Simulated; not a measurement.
The end point of a relaxation of Ru. Space group P6₃/mmc (No. 194), hcp (Mg type). Method: PBE (plane waves to 420 eV, PAW, scalar-relativistic).

```cif
data_Ru2
_chemical_formula_sum 'Ru2'
_space_group_name_H-M_alt 'P63/mmc'
_space_group_IT_number 194
_space_group_name_Hall '-P 6c 2c'
_cell_length_a 2.72216
_cell_length_b 2.72216
_cell_length_c 4.29083
_cell_angle_alpha 90.000
_cell_angle_beta 90.000
_cell_angle_gamma 120.000
loop_
_atom_site_label
_atom_site_type_symbol
_atom_site_symmetry_multiplicity
_atom_site_Wyckoff_symbol
_atom_site_fract_x
_atom_site_fract_y
_atom_site_fract_z
_atom_site_occupancy
Ru1 Ru 2 d 0.66667 0.33333 0.25000 1
```

| Property | Result |
|---|---|
| Volume per atom | 13.77 Å³ |
| Band gap | no gap (metallic) |
| Density of states at the Fermi level | about 0.84 states/eV/atom (0.05 eV Fermi–Dirac broadening, 20×20×11 k-mesh) |
| Shortest distances | Ru–Ru 2.66 Å |
| k-mesh | 20×20×11 |

No spin polarisation in the result.

The run could not lose the symmetry of its start; a randomly shaken copy of 2 atoms returns to this structure.

All atoms sit on sites fixed by symmetry, so only the cell could relax.
